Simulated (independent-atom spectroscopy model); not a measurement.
# X-ray reflectivity of MoS₂ / InP

Model calculation of the specular X-ray reflectivity by Parratt recursion with Névot-Croce roughness and Henke factors; no beam divergence or background; θ is the grazing angle of incidence, not 2θ. Photon energy 8047.8 eV; layers from the top.

```tsv
layer	density (g/cm³)	thickness (nm)	roughness of its top (nm)
MoS₂	4.92	8.7	0.82
InP	4.81	substrate	0.1
```

(θ (°), log₁₀ R): (0.100, -0.02), (0.150, -0.03), (0.200, -0.04), (0.250, -0.07), (0.300, -0.25), (0.350, -0.83), (0.400, -1.26), (0.450, -1.64), (0.500, -1.99), (0.550, -2.27), (0.600, -2.48), (0.650, -2.63), (0.700, -2.75), (0.750, -2.88), (0.800, -3.03), (0.850, -3.21), (0.900, -3.42), (0.950, -3.66), (1.000, -3.88), (1.050, -4.05), (1.100, -4.14), (1.150, -4.19), (1.200, -4.24), (1.250, -4.33), (1.300, -4.46), (1.350, -4.65), (1.400, -4.90), (1.450, -5.22), (1.500, -5.56), (1.550, -5.73), (1.600, -5.67), (1.650, -5.57), (1.700, -5.54), (1.750, -5.58), (1.800, -5.70), (1.850, -5.91), (1.900, -6.23), (1.950, -6.74), (2.000, -7.80), (2.050, -7.59), (2.100, -6.92), (2.150, -6.67), (2.200, -6.58), (2.250, -6.59), (2.300, -6.67), (2.350, -6.81), (2.400, -6.99), (2.450, -7.17), (2.500, -7.28), (2.550, -7.28), (2.600, -7.24), (2.650, -7.20), (2.700, -7.19), (2.750, -7.21), (2.800, -7.25), (2.850, -7.31), (2.900, -7.37), (2.950, -7.43), (3.000, -7.47), (3.050, -7.49)

The reflectivity stays below one half from 0.35° on. Away from its ends the grid shows 3 minima deeper than 0.02 in log₁₀ R, and log₁₀ R is -7.5 at 3.05°.
